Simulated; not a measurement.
Ga₂Cu (P4/mmm) was relaxed and computed twice (plane waves, PAW), once with LDA and once with r²SCAN.

```
                                                             run 1                                                                      run 2
--------------  --------------------------------------------------  -------------------------------------------------------------------------
cell            a = b = 2.7632 Å, c = 5.6905 Å, α = β = γ = 90.00°  a = 2.816 Å, b = 2.816 Å, c = 5.735 Å, α = 90.00°, β = 90.00°, γ = 90.00°
ΔH_f (eV/atom)                                               -0.10                                                                      -0.08
```

**Question.** Which run used which functional?

**Answer.** Run 1 is LDA, run 2 is r²SCAN.

Standing as an ambient phase not checked: Ga2Cu, P4/mmm (Ga on 2h, Cu on 1a). All cells were relaxed under the symmetry of their starts (and spin orders); stability against distortions was not tested throughout. Rows with no word on spin ran without spin polarisation. Scalar-relativistic: spin–orbit coupling is off unless named, which matters more the heavier the elements.

Potentials: the later of the program's two PAW sets.

The program is a plane-wave DFT code.

Formation energies count from the lowest solids of the elements computed at the same level, not from gases.
